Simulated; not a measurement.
Relaxed-ion elastic tensor of BeO (wurtzite, P6_3mc) in GPa (Voigt order), PBEsol (plane waves, PAW); density 3.03 g/cm³, 6.86 Å³ per atom.

```
 437   125  89.7   0.0   0.0   0.0
 125   437  89.7   0.0   0.0   0.0
89.7  89.7   475   0.0   0.0   0.0
 0.0   0.0   0.0   138   0.0   0.0
 0.0   0.0   0.0   0.0   138   0.0
 0.0   0.0   0.0   0.0   0.0   156
```

Q: Is the crystal mechanically stable?

A: Yes: the smallest eigenvalue of C is 138 GPa.

Q: Work out the Voigt, Reuss and Hill averages.

A: K_V = 218, K_R = 218, K_H = 218; G_V = 156, G_R = 153, G_H = 155 GPa.

Q: Give Young's modulus, Poisson's ratio, Pugh's ratio and the universal anisotropy index.

A: E = 9KG/(3K + G) = 375 GPa; ν = 0.21; K/G = 1.41 (brittle by the Pugh limit of 1.75); A_U = 5G_V/G_R + K_V/K_R − 6 = 0.08.

Q: Estimate the sound speeds and the Debye temperature.

A: v_l = √((K + 4G/3)/ρ) = 11800 m/s, v_t = √(G/ρ) = 7150 m/s, mean 7900 m/s; Θ = (h/k)(3n/4πV)^(1/3) v_m = 1240 K.

Q: Solve the Christoffel equation for the three sound speeds along x, y, z.

A: Eigenvalues of C_ijkl n_j n_l equal ρv² (piezoelectric stiffening left out). In km/s, slowest first: x 6.74, 7.17, 12.02; y 6.74, 7.17, 12.02; z 6.74, 6.74, 12.53.

Q: How much does each axis shrink under pressure?

A: Linear compressibilities β_i = Σ_j S_ij (j = 1 to 3): x 1.5, y 1.5, z 1.5 per TPa.

The cell was relaxed with PBEsol under the symmetry of its start; phonons on a q-mesh show no instability.

Potentials: the earlier of the program's two PAW sets. The files were generated under PBE; for other functionals the program regenerates the frozen cores, and for LDA and PBEsol the local potential too.
